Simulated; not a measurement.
With plane-wave PAW PBE, TeO₂ in the orthorhombic phase (P2_12_12_1; Te on 4a, O on 4a, O on 4a) relaxes to a = 4.502 Å, b = 5.142 Å, c = 8.841 Å. O on 4a has 2 nearest neighbours from 1.93 Å (bent). Its formation energy from the elements is -0.96 eV/atom, with no fitted shifts.

The Kohn–Sham gap is 2.93 eV (indirect).

The workflow started from a Materials Project entry (that database holds measured and hypothetical structures alike); the Crystallography Open Database files this formula in space group No. 19, but the cells were not matched. Its standing as an ambient phase is unchecked. The cell was relaxed with PBE under the symmetry of its start; its stability against distortions is not shown here. The references are the lowest solids computed at this level, not always the standard phases (solids in place of the gases). Spin–orbit coupling is left out wherever it is not named.

Potentials: the earlier of the program's two PAW sets.
